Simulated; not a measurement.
ZrIr:
```yaml
crystal:
  lattice:
    - [0.00000, 2.68140, 2.68140]
    - [2.68140, 0.00000, 2.68140]
    - [2.68140, 2.68140, 0.00000]
  atoms:
    - { symbol: Ir, position: [0.00000, 0.00000, 0.00000] }
    - { symbol: Zr, position: [0.50000, 0.50000, 0.50000] }
```

Relaxed with PBEsol. Special points in fractions of this cell's reciprocal vectors: Γ (0.000, 0.000, 0.000); X (0.500, 0.000, 0.500); U (0.625, 0.250, 0.625); K (0.375, 0.375, 0.750); L (0.500, 0.500, 0.500); W (0.500, 0.250, 0.750).

List the band energies nearest the Fermi level at these points for DFT-PBEsol with PAW potentials.

In eV from the Fermi level; about four levels below and three above (degenerate sets whole), none deeper than 8.9 eV; points with the same levels are listed once.

| k | below | above |
|---|---|---|
| Γ | -4.22 -4.22 -3.81 -3.81 -3.81 | 4.07 4.07 4.07 |
| X | -3.49 -2.90 -1.13 -1.13 | 0.00 3.29 3.29 |
| U | -3.15 -2.77 -2.45 -1.47 | 0.93 1.91 2.38 |
| L | -2.27 -2.27 -1.42 -1.42 -0.37 | 0.01 0.01 2.62 2.62 |
| W | -3.56 -3.32 -1.79 -1.12 | 0.57 1.85 1.85 |

Space group Fm-3m (rock salt). The start of the workflow was typed in or built on a structure type; neither database checked (COD, Materials Project) lists it. COD files the formula under space group No. 221. Whether it is the stable phase at ambient conditions was not checked. The PBEsol relaxation kept the symmetry of its start; whether a distortion lowers the energy is not shown. The run is not spin-polarised. Spin–orbit coupling is left out wherever it is not named.

Potentials: the earlier of the program's two PAW sets. The files were generated under PBE; for other functionals the program regenerates the frozen cores, and for LDA and PBEsol the local potential too.
